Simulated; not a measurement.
Candidates compared on computed values. The energy that a pulse needs to warm a small volume, and the thermal time constant, scale with heat capacity per volume.

α-quartz SiO2 serves as the reference. A cube of 50 nm edge is warmed by 50 K from 300 K, with the heat capacity held at its 300 K value. All rows have a gap.

Methods, by column: C_V, highest phonon, zero-point energy, vibrational entropy: r²SCAN, harmonic phonons over the whole zone; volume per atom: r²SCAN, relaxed cell.

Spin–orbit coupling is left out unless named.

Model: share of the Dulong–Petit value = C_V/24.94; C per volume = C_V/(0.6022 V); energy = C per volume × edge³ × ΔT, with 1 nm³ = 10⁻²¹ cm³.

| crystal | C_V at 300 K (J/(K·mol of atoms)) | V (Å³/atom) | highest phonon (cm⁻¹) | zero-point energy (meV/atom) | vibrational entropy at 300 K (J/(K·mol of atoms)) | share of 3R (%) | C per volume (J/(K·cm³)) | energy (fJ) |
|---|---|---|---|---|---|---|---|---|
| BaF2 (fluorite) | 23.2 | 19.81 | 340 | 34 | 32.0 | 93 | 1.945 | 12 |
| LiF (rock salt) | 20.0 | 7.94 | 659 | 63 | 17.2 | [?] | [?] | [?] |
| CdF2 (fluorite) | 22.3 | 13.04 | 404 | 42 | 27.6 | [?] | [?] | [?] |
| α-quartz SiO2, reference | 14.7 | 12.62 | 1242 | 105 | 13.8 | 59 | 1.934 | 12 |
| KZnF3 (cubic perovskite) | 22.4 | 13.25 | 532 | 40 | 29.0 | 90 | 2.807 | 18 |
| KMgF3 (cubic perovskite) | 21.4 | 12.62 | 567 | 49 | 23.9 | [?] | [?] | [?] |

Task: Complete the blanks.

Result: 
- CdF2: share of 3R: 100 × 22.3/24.94 = 89 %; heat capacity per volume: 22.3/(0.6022 × 13.04) = 2.840 J/(K·cm³); energy: 2.840 × 50³ × 50 × 10⁻⁶ = 18 fJ.
- LiF: share of 3R: 100 × 20.0/24.94 = 80 %; heat capacity per volume: 20.0/(0.6022 × 7.94) = 4.183 J/(K·cm³); energy: 4.183 × 50³ × 50 × 10⁻⁶ = 26 fJ.
- KMgF3: share of 3R: 100 × 21.4/24.94 = 86 %; heat capacity per volume: 21.4/(0.6022 × 12.62) = 2.816 J/(K·cm³); energy: 2.816 × 50³ × 50 × 10⁻⁶ = 18 fJ.

In order of heat capacity per volume, lowest first: α-quartz SiO2 (1.934 ± 0.072) ≈ BaF2 (1.945 ± 0.073), KZnF3 (2.807 ± 0.11) ≈ KMgF3 (2.816 ± 0.11) ≈ CdF2 (2.840 ± 0.11), LiF (4.183 ± 0.16). The ± follows from allowances picked for this note (C_V 2 %, volume per atom 1 %, 3 % for the model), carried to first order and added in quadrature; ≈ joins neighbours closer than their two ± added in quadrature. None of the 5 others lies clearly below the reference on this figure, so none needs clearly less energy for the same warming.

Constant-volume harmonic values; C_P is higher, by little in stiff crystals and by several percent in soft ones. Where several phases of a formula are at hand, those over 0.1 eV/atom above the lowest were not drawn (by r²SCAN where it compared them, else by the largest value; a layered or molecular lowest phase counts only with a dispersion term); other phases could lie lower still. The rows are a sample and no shortlist: familiar crystals first, some related and some not, whatever their agreement with measurement; tables with many equal figures were not kept. Limits of the draw: crystals with a gap; no unfamiliar magnets, and cubic perovskites only if shown or known to be stable. As a rule kept out of such tables: 4f compounds, open-shell compounds run without a Hubbard term, cells found unstable in the tests at hand, cells close to a higher symmetry, and runs set to a pressure or over 12 % in volume from the crystal's fullest run.
